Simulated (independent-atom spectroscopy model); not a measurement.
Simulated: angle-resolved photoelectron peak ratio of a uniform film on a substrate, with effective attenuation lengths from TPP-2M inelastic mean free paths (nominal band gaps) corrected for elastic scattering by the single-scattering albedo, Dirac-Hartree-Slater cross sections, magic-angle geometry in the dipole approximation. Angles are from the surface normal. Film Be (1.69 g/cm³) on SiO₂ (2.2 g/cm³), photon energy 1486.7 eV, peaks Be 1s (film) and O 1s (substrate).

Attenuation lengths: 3.11 nm for the film peak in the film, 2.30 nm for the substrate peak in the film and 2.59 nm in the substrate.

Question: The model is R = R∞·[1 − exp(−d/(L_f cos θ))]/exp(−d/(L_s cos θ)), with L_f and L_s the lengths of the film and substrate peaks in the film, and R∞ = 0.2043 the ratio of the two bulk signals. How thick is the film?

```csv
emission angle (°),film/substrate ratio
0,0.559
10,0.577
20,0.635
30,0.754
40,0.993
45,1.20
50,1.53
55,2.09
```

Answer: d = 3.3 nm. At normal emission 1 − exp(−d/L_f) = 0.654 and exp(−d/L_s) = 0.239, which gives R ≈ 0.559.
